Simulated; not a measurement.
### Question
Each is relaxed and computed with PBEsol (plane waves, PAW). Which is the only one that comes out as a metal at this level?
A) GaSb, wurtzite
B) Al2GaN3, Cm (Pearson symbol mS24)
C) InGaN2, P3m1 (In on 1a, Ga on 1c, N on 1c, N on 1a)
D) Ga2AsP, R3m (Ga on 3a, Ga on 3a, P on 3a, As on 3a)

### Answer
A, GaSb, wurtzite. GaSb: metal (PBEsol underestimates gaps and closes this one; real GaSb is a semiconductor); Ga2AsP: gap 0.96 eV (direct); InGaN2: gap 0.31 eV (direct); Al2GaN3: gap 3.26 eV (direct). Not the usual ambient phase: GaSb, wurtzite. Standing as an ambient phase not checked: Ga2AsP, R3m (Ga on 3a, Ga on 3a, P on 3a, As on 3a); InGaN2, P3m1 (In on 1a, Ga on 1c, N on 1c, N on 1a); Al2GaN3, Cm (Pearson symbol mS24). Perhaps ordered models of mixed-site phases: Ga2AsP, R3m (Ga on 3a, Ga on 3a, P on 3a, As on 3a); InGaN2, P3m1 (In on 1a, Ga on 1c, N on 1c, N on 1a); Al2GaN3, Cm (Pearson symbol mS24). All cells were relaxed under the symmetry of their starts (and spin orders); stability against distortions was not tested throughout. Scalar-relativistic: spin–orbit coupling is off unless named, which matters more the heavier the elements.

Potentials: the later of the program's two PAW sets.
